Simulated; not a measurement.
YN (rock salt), relaxed and computed with several functionals (plane waves, PAW).

```
functional  a (Å)  gap (eV)  B₀ by P(V) fit (GPa)
----------  -----  --------  --------------------
LDA         4.820      none                   182
HSE06       4.882      1.08                   172
PBE         4.906      0.21                   159
```

All cells were relaxed under the symmetry of their starts (and spin orders); stability against distortions was not tested throughout. Rows with no word on spin ran without spin polarisation. Spin–orbit coupling is left out wherever it is not named.

Potentials: the earlier of the program's two PAW sets. The files were generated under PBE; for other functionals the program regenerates the frozen cores, and for LDA and PBEsol the local potential too.

The program is a plane-wave DFT code.
